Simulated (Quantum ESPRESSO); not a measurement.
## Band energies of Rb2O at -1.5 % isotropic strain

```xyz
3
Lattice="2.3172 1.3378 3.8348 -2.3172 1.3378 3.8348 0.0000 -2.6756 3.8348" Properties=species:S:1:pos:R:3 pbc="T T T"
O      0.0000     0.0000     0.0000
Rb     0.0000     0.0000     2.8748
Rb     0.0000     0.0000     8.6295
```

PBEsol (pw.x of Quantum ESPRESSO, ONCV potentials, without SOC); path ΓLB1,BZΓX,QFP1Z,LP; energies in eV from the valence-band maximum.

```csv
k (1/Å),point,band 8,band 9,band 10,band 11,band 12,band 13,band 14,band 15
0.00,Γ,-9.90,-9.88,-0.82,-0.80,-0.80,1.64,4.49,4.49
0.24,,-9.96,-9.91,-0.80,-0.73,-0.71,2.19,4.72,4.73
0.47,,-10.17,-10.03,-0.61,-0.53,-0.51,3.15,5.32,5.37
0.71,,-10.44,-10.21,-0.36,-0.34,-0.34,3.53,5.96,6.06
0.83,L,-10.56,-10.25,-0.34,-0.31,-0.30,3.57,6.08,6.19
1.05,,-10.11,-10.08,-0.32,-0.32,-0.25,3.37,6.17,6.26
1.28,,-9.73,-9.73,-0.34,-0.33,-0.13,3.14,5.78,5.92
1.50,B1,-9.58,-9.58,-0.36,-0.34,-0.07,3.09,5.59,5.67
1.50,B,-9.58,-9.58,-0.36,-0.34,-0.07,3.09,5.59,5.67
1.73,,-9.72,-9.72,-0.36,-0.34,-0.13,3.13,5.77,5.89
1.96,,-10.09,-10.07,-0.34,-0.34,-0.26,3.37,6.19,6.23
2.18,Z,-10.55,-10.27,-0.34,-0.33,-0.33,3.59,6.13,6.13
2.49,,-10.22,-10.06,-0.59,-0.48,-0.48,3.27,5.50,5.50
2.70,,-10.03,-9.93,-0.79,-0.66,-0.66,2.49,4.90,4.90
2.90,,-9.91,-9.88,-0.83,-0.78,-0.78,1.75,4.54,4.54
3.00,Γ,-9.90,-9.88,-0.82,-0.80,-0.80,1.64,4.49,4.49
3.21,,-9.95,-9.87,-0.83,-0.77,-0.70,2.06,4.62,4.69
3.41,,-10.11,-9.80,-0.76,-0.64,-0.48,2.91,4.78,5.19
3.61,,-10.35,-9.71,-0.52,-0.46,-0.30,3.27,5.04,5.80
3.92,,-10.05,-9.58,-0.41,-0.19,-0.18,3.05,5.63,6.45
4.02,X,-9.91,-9.55,-0.54,-0.13,-0.11,2.97,5.67,6.13
4.02,Q,-9.91,-9.55,-0.54,-0.13,-0.11,2.97,5.67,6.13
4.25,,-9.69,-9.50,-0.82,-0.02,-0.01,2.73,5.74,5.76
4.36,F,-9.67,-9.49,-0.86,0.00,0.00,2.68,5.67,5.73
4.58,,-9.78,-9.52,-0.71,-0.06,-0.05,2.84,5.69,5.89
4.69,P1,-9.90,-9.55,-0.56,-0.12,-0.11,2.95,5.65,6.12
4.79,,-9.98,-9.59,-0.49,-0.17,-0.15,3.03,5.70,6.20
4.99,,-10.18,-9.87,-0.39,-0.26,-0.25,3.27,6.09,6.22
5.29,Z,-10.55,-10.27,-0.34,-0.33,-0.33,3.59,6.13,6.13
5.29,L,-10.56,-10.25,-0.34,-0.31,-0.30,3.57,6.08,6.19
5.38,,-10.41,-10.22,-0.34,-0.31,-0.29,3.52,6.11,6.22
5.57,,-10.19,-9.89,-0.39,-0.24,-0.24,3.27,6.07,6.22
5.86,P,-9.90,-9.55,-0.56,-0.12,-0.11,2.95,5.65,6.12
```

The PBEsol gap is indirect, 1.64 eV, from F to Γ; the smallest direct gap is 2.44 eV.

Geometry strained from the cell relaxed with PBEsol, atoms relaxed again.

The structure is a Materials Project entry; no match was found in the copy of COD used, and its stability was not checked.
